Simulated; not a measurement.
IrC (zinc blende), relaxed with PBE (plane waves, PAW): a = 4.621 Å, b = 4.621 Å, c = 4.621 Å, α = 90.00°, β = 90.00°, γ = 90.00°.

| Property | Result |
|---|---|
| ΔH_f (eV/atom) | 0.52 |
| B₀ by P(V) fit (GPa) | 275 |

Question: The same phase is relaxed and computed with PBEsol in the same code. What are the cell and these values now?

Answer: a = 4.5800 Å, b = 4.5800 Å, c = 4.5800 Å, α = 90.00°, β = 90.00°, γ = 90.00°.

- ΔH_f (eV/atom) = 0.53
- B₀ by P(V) fit (GPa) = 298

Typed or built starts, not in the databases checked: IrC, zinc blende. All cells were relaxed under the symmetry of their starts (and spin orders); stability against distortions was not tested throughout. Named crystals with no word on spin ran without spin polarisation. Spin–orbit coupling is left out wherever it is not named.

Potentials: the earlier of the program's two PAW sets. The files were generated under PBE; for other functionals the program regenerates the frozen cores, and for LDA and PBEsol the local potential too.

The program is a plane-wave DFT code.

Formation energies count from the lowest solids of the elements computed at the same level, not from gases.
